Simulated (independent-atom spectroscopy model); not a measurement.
Calculated thin-foil intensities (RBEB ionisation, xraylib yields and rates) for an ideal detector. Only a fixed set of main lines is modelled (Kα, Kβ; from Sc Lℓ, Lη, Lα, Lβ1-4,6,15, Lγ1-3; from Gd Mα and Mβ, which are rough), and Siegbahn partners within 80 eV are merged at their weighted mean. Lines under 0.5 % are left out. Conditions: 100 keV beam, spectrum up to 40 keV.

Problem. Every element of the compound shows at least one peak. Which elements are present, and in what ratio?

```
energy (keV)  relative intensity
       0.277                 3.3
       0.348                 5.7
       0.353                 2.8
       0.396                 6.3
       0.400                 3.2
       0.468                 1.7
       1.293                 4.3
       1.339                 1.6
       1.481               100.0
       1.523                0.50
       1.526                42.9
       1.598                 5.8
       4.089                54.6
       4.460                 7.0
      11.908                58.2
      13.290                 8.9
      13.469                0.67
```

In this model the signal per atom, relative to the largest, is 0.393 for the peak at 0.277, 0.937 for the peak at 4.089, 1.00 for the peak at 1.481.

Solution. Sc₇CBr₁₂. Assignments: 0.277 C Kα1,2, 0.348 Sc Lℓ, 0.353 Sc Lη, 0.396 Sc Lα1,2, 0.400 Sc Lβ1, 0.468 Sc Lβ3,4, 1.293 Br Lℓ, 1.339 Br Lη, 1.481 Br Lα1,2, 1.523 Br Lβ6, 1.526 Br Lβ1, 1.598 Br Lβ3,4, 4.089 Sc Kα1,2, 4.460 Sc Kβ1,3, 11.908 Br Kα1,2, 13.290 Br Kβ1,3, 13.469 Br Kβ2. Intensity over signal per atom gives C 3.3/0.393 ≈ 8.3, Sc 54.6/0.937 ≈ 58, Br 100.0/1.00 ≈ 100, in the ratio 1 : 7 : 12.
